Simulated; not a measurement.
## Does relaxation matter for the field gradients of SnSe?

Start: an entry of the Crystallography Open Database (COD) (the entry's cell lengths or inner coordinates differ somewhat from later room-temperature determinations).

Space group Pnma (No. 62); a = 11.4200, b = 4.1900, c = 4.4600 Å.

| site | Wyckoff | site symmetry | x | y | z |
| --- | --- | --- | --- | --- | --- |
| Sn | 4c | .m. | 0.1230 | 0.2500 | 0.0910 |
| Se | 4c | .m. | 0.3570 | 0.2500 | 0.0160 |

One atom of each set is listed.

All values are calculated (DFT, PBE, plane waves and PAW, scalar-relativistic, 420 eV cutoff, Γ-centred 3×7×6 k-points, Fermi–Dirac smearing 0.02 eV), not measured.

The largest force at the start is 0.31 eV/Å. Relaxing the ions at fixed cell moves them by 0.079 Å at most (atom 3, Sn) and 0.058 Å rms.

```csv
site,moved (Å),first shell before,first shell after,V_zz before (10²¹ V/m²),η before
Sn,0.079,3 Se at 2.69–2.83 Å; also 2 Se at 3.32 Å,3 Se at 2.77–2.82 Å; also 2 Se at 3.35 Å,-12.43,0.04
Se,0.024,3 Sn at 2.69–2.83 Å; also 2 Sn at 3.32 Å,3 Sn at 2.77–2.82 Å; also 2 Sn at 3.35 Å,-4.80,0.20
```

(1) What are V_zz and η after the relaxation?

Results:

(1) 

```csv
site,V_zz after,η after,change of V_zz
Sn,-9.45,0.24,+2.98
Se,-5.18,0.03,-0.38
```

The largest change of V_zz is on Sn, from -12.43 to -9.45. In per cent, |V_zz| changes by -24 on Sn, +8 on Se (all sites that start above 0.5). Where |V_zz| stays above 0.1, η moves most on Sn, from 0.04 to 0.24.

Without spin–orbit coupling (the program notes it for Sn) the gradients can shift by some per cent, and by up to a factor of two, as the program warns.

Of two timed runs behind this (inputs of 8 atoms), the shorter took 47 s of wall time and the longer 2.6 min, on one thread of Arm Neoverse V1. Launch command: `dft run input.yaml --threads 1 --pin off --max-ram 3072MiB --backend cpu --events-out ev --progress --plain --runs-dir out`. The hosts were shared with other jobs. The program was a development build.
